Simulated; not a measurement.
TiPbO₃:
```xyz
5
Lattice="3.8588 0.0000 0.0000 0.0000 3.8588 0.0000 0.0000 0.0000 4.2696" Properties=species:S:1:pos:R:3 pbc="T T T"
Ti     1.9294     1.9294     2.4899
Pb     0.0000     0.0000     0.5273
O      0.0000     1.9294     2.1090
O      1.9294     0.0000     2.1090
O      1.9294     1.9294     4.2509
```

Relaxed with PBEsol. Special points in fractions of this cell's reciprocal vectors: Γ (0.000, 0.000, 0.000); X (0.000, 0.500, 0.000); M (0.500, 0.500, 0.000); Z (0.000, 0.000, 0.500); R (0.000, 0.500, 0.500); A (0.500, 0.500, 0.500).

**Question.** List the band energies nearest the valence-band maximum at these points for PBEsol with spin–orbit coupling in a plane-wave PAW code.

**Answer.** In eV from the valence-band maximum; about four levels below and three above (degenerate sets whole), none deeper than 8.9 eV; points with the same levels are listed once.

```tsv
k	below	above
Γ	-1.51 -1.51 -1.45 -1.45	1.69 1.69 2.98 2.98
X	-2.01 -2.01 0.00 0.00	2.60 2.60 3.17 3.17
M	-1.96 -1.96 -0.61 -0.61	2.84 2.84 3.33 3.33
Z	-1.35 -1.35 -0.68 -0.68	1.68 1.68 2.36 2.36
R	-1.14 -1.14 -0.99 -0.99	2.90 2.90 3.51 3.51
A	-0.98 -0.98 -0.97 -0.97 -0.63 -0.63	3.07 3.07 3.28 3.28
```

Space group P4mm. Symmetry was held in the PBEsol relaxation. No spin polarisation was allowed.

Potentials: the earlier of the program's two PAW sets. The files were generated under PBE; for other functionals the program regenerates the frozen cores, and for LDA and PBEsol the local potential too.
